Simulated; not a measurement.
## ScAl and its competing phases

Theory: DFT PBE, scalar-relativistic, plane waves, PAW. Settings: cutoff 420 eV, Γ-centred meshes spaced at most about 0.3 Å⁻¹, and about 0.25 Å⁻¹ or finer for metals (2π included), Gaussian smearing. No spin polarisation.

The zero of energy is the elements' standard structures at the same level; no fitted shifts are applied.

All energies are static (0 K, no zero-point motion).

The competitors are the elements and 5 reference phases of this chemical system (from databases or known types: Sc2Al, Sc3Al, ScAl, ScAl2, ScAl3), relaxed at the same level; other known phases may be missing.

The candidate was reached from: random cell.

```yaml
crystal:
  lattice:
    - [4.80600, 0.00000, 0.00000]
    - [-2.40300, 4.16212, 0.00000]
    - [0.00000, 0.00000, 4.74699]
  atoms:
    - { symbol: Sc, position: [0.33333, 0.66667, 0.75000] }
    - { symbol: Sc, position: [0.66667, 0.33333, 0.25000] }
    - { symbol: Al, position: [0.00000, 0.00000, 0.25000] }
    - { symbol: Al, position: [0.00000, 0.00000, 0.75000] }
```

Question: Where does it stand against these competitors?

Answer: Not the lowest form: another structure of the same formula lies lower. Its formation energy is 0.214 eV/atom. The lowest competing phase at this composition is this:

```
phase      space group             source  share of atoms  ΔE_f (eV/atom)
 ScAl  Pm-3m (No. 221)  Materials Project          1.0000          -0.448
```

The candidate lies 0.66 eV/atom above this phase. The candidate matches no cell in the subsets of the Crystallography Open Database and the Materials Project at hand. The margin is far too high for a likely synthesis.
